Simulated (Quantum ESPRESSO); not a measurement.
```yaml
crystal:
  lattice:
    - [5.68505, 0.00000, 0.00000]
    - [-2.84253, 4.92340, 0.00000]
    - [0.00000, 0.00000, 9.22684]
  atoms:
    - { symbol: K, position: [0.00000, 0.00000, 0.09729] }
    - { symbol: K, position: [0.00000, 0.00000, 0.59729] }
    - { symbol: K, position: [0.66667, 0.33333, 0.37340] }
    - { symbol: K, position: [0.33333, 0.66667, 0.87340] }
    - { symbol: Ge, position: [0.66667, 0.33333, 0.75737] }
    - { symbol: Ge, position: [0.33333, 0.66667, 0.25737] }
    - { symbol: F, position: [0.51769, 0.48231, 0.64188] }
    - { symbol: F, position: [0.03538, 0.51769, 0.14188] }
    - { symbol: F, position: [0.51769, 0.03538, 0.64188] }
    - { symbol: F, position: [0.48231, 0.51769, 0.14188] }
    - { symbol: F, position: [0.96462, 0.48231, 0.64188] }
    - { symbol: F, position: [0.48231, 0.96462, 0.14188] }
    - { symbol: F, position: [0.18022, 0.81978, 0.36544] }
    - { symbol: F, position: [0.36044, 0.18022, 0.86544] }
    - { symbol: F, position: [0.18022, 0.36044, 0.36544] }
    - { symbol: F, position: [0.81978, 0.18022, 0.86544] }
    - { symbol: F, position: [0.63956, 0.81978, 0.36544] }
    - { symbol: F, position: [0.81978, 0.63956, 0.86544] }
```
The cell comes from the Materials Project (a computed structure). It is K2GeF6 in P6₃mc; whether this form has been observed was not checked. Stability against distortions was not tested. Forces on the atoms reach 0.32 eV/Å at this level.

A lattice sum over point charges, one formal value an element (K +1, Ge +4, F -1), with no Sternheimer factor, costs far less than a self-consistent run. Taken along the main axis of each site's self-consistent tensor, it gives:

| site | V along that axis, point charges (a.u.) |
|---|---|
| K1 (atoms 1, 2) | -0.004 |
| K2 (atoms 3, 4) | -0.003 |
| Ge (atoms 5, 6) | -0.002 |
| F1 (atoms 7, 8, 9, 10, 11, 12) | 0.155 |
| F2 (atoms 13, 14, 15, 16, 17, 18) | 0.174 |

Q: How do the values of the PAW reconstruction of the field gradient on a scalar-relativistic PBE ground state (a modified build of Quantum ESPRESSO, JTH datasets) compare?

A: 
| site | Vzz, PAW (a.u.) | PAW over point charges |
|---|---|---|
| K1 | 0.052 | -14 |
| K2 | -0.027 | – |
| Ge | 0.051 | – |
| F1 | 1.282 | 8.3 |
| F2 | 1.418 | 8.1 |
Along that axis the sign differs on K1.  Cores are frozen. Against all-electron runs on small test molecules, this scheme's |Vzz| missed by +10 % on K, −6 to +4 % (−29 % in KF) on F. Ge had no test against all-electron runs.
